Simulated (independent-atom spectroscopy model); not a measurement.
Eu₂FeSbO₇: ion backscattering

Material: Eu₂FeSbO₇, density 6.88 g/cm³ (from a DFT-relaxed cell). Calculated for a thin film: kinematic factor at the mean atomic weight, Rutherford cross section in the laboratory frame with L'Ecuyer screening, area = atoms × cross section. Energy loss, isotope splitting and nuclear resonances are left out, resolution is ideal, and atoms about as light as the ion give no peak.

Conditions: 2 MeV ⁴He ions, scattering angle 165°.

| energy (keV) | assignment | relative intensity | kinematic factor | cross section (b/sr) |
| --- | --- | --- | --- | --- |
| 732 | O | 5.0 | 0.3659 | 0.0757 |
| 1508 | Fe | 8.5 | 0.7540 | 0.894 |
| 1757 | Sb | 32.8 | 0.8787 | 3.45 |
| 1803 | Eu | 100.0 | 0.9016 | 5.25 |

Question: How do the shares of the listed intensity compare with the atomic fractions?

Answer: Eu: 68.3 % of the intensity, 18.2 % of the atoms; Sb: 22.4 % of the intensity, 9.1 % of the atoms; Fe: 5.8 % of the intensity, 9.1 % of the atoms; O: 3.4 % of the intensity, 63.6 % of the atoms. The Rutherford cross section grows roughly as Z².
